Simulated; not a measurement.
A comparison from first-principles data. For a tunnel junction or a leaky gate film, the slowest evanescent state at the electrodes' Fermi level sets the resistance.

The yardstick is MgO. The Fermi level is put at mid-gap. Of the planes computed for each crystal, the one with the slowest decay is listed. Wanted: the thickness for 4 decades of attenuation, and how many decades a 1.5 nm film gains over the reference.

Methods, by column: plane, in the cell as filed, gap, decay constant k, slowest state: r²SCAN, complex band structure, on cells taken as filed or relaxed beforehand.

Not checked to be the ambient phase: NaZnF3 (Pnma, oP20); LaInO3 (Pnma, oP20); KSiH3 (Pnma, oP20). Spin–orbit coupling is left out unless named; no shift is given for LaInO3 (Pnma, oP20).

```
crystal                     plane, in the cell as filed  gap on the mesh (eV)  k at mid-gap (1/Å)  planes computed  slowest state
--------------------------  ---------------------------  --------------------  ------------------  ---------------  -------------
MgO (rock salt), reference                        (111)                  5.76               0.362                3           at Γ
NaZnF3 (Pnma, oP20)                               (010)                  4.66               0.472                1           at Γ
LaInO3 (Pnma, oP20)                               (100)                  3.48               0.314                1           at Γ
KSiH3 (Pnma, oP20)                                (001)                  2.72               0.309                1           at Γ
```

Model: decades per nm = 2k × 10 Å/ln 10 = 8.686 k; thickness = 4/(decades per nm); extra decades of a 1.5 nm film = 1.5 × (row − reference).

From the table, find decades per nm, thickness and decades beyond the reference for KSiH3 (Pnma, oP20).


- decades per nm: 8.686 × 0.309 = 2.684
- thickness: 4/2.684 = 1.49 nm
- decades beyond the reference: 1.5 × (2.684 − 3.144) = −0.7

Put the candidates in order of decades per nm, highest first.

The same steps for every row:

| crystal | decades per nm | thickness (nm) | decades beyond the reference |
|---|---|---|---|
| MgO (rock salt), reference | 3.144 | 1.27 | 0.0 |
| NaZnF3 (Pnma, oP20) | 4.100 | 0.98 | 1.4 |
| LaInO3 (Pnma, oP20) | 2.727 | 1.47 | −0.6 |
| KSiH3 (Pnma, oP20) | 2.684 | 1.49 | −0.7 |

Ranking by decades per nm, highest first: NaZnF3 (Pnma, oP20) (4.100 ± 0.25), MgO (3.144 ± 0.19), LaInO3 (Pnma, oP20) (2.727 ± 0.16) ≈ KSiH3 (Pnma, oP20) (2.684 ± 0.16). The ± follows from allowances picked for this note (decay constant k 6 %), carried to first order and added in quadrature; ≈ joins neighbours closer than their two ± added in quadrature. On this figure 1 of 3 candidates do clearly better than the reference.

The gaps are the functional's own, as a rule smaller than measured ones, and k shrinks with them; planes not computed could decay more slowly; interface matching and symmetry filtering by the electrodes are not included. Where several phases of a formula are at hand, those over 0.1 eV/atom above the lowest were not drawn (by r²SCAN where it compared them, else by the largest value; a layered or molecular lowest phase counts only with a dispersion term); other phases could lie lower still. Crystals of Pb, Bi, Tl or Hg, those whose gap spin–orbit coupling moves by over 0.3 eV, and those of Te, I or Sb with no such test at hand were not drawn. Rows were sampled with a lean to familiar crystals, related or not, whatever their agreement with measurement; tables with many equal figures were not kept. Limits of the draw: gap over 1 eV, no layered crystals, primitive or conventional cells alone; no unfamiliar magnets, and cubic perovskites only if shown or known to be stable. As a rule kept out of such tables: 4f compounds, open-shell compounds run without a Hubbard term, cells found unstable in the tests at hand, cells close to a higher symmetry, and runs set to a pressure or over 12 % in volume from the crystal's fullest run.
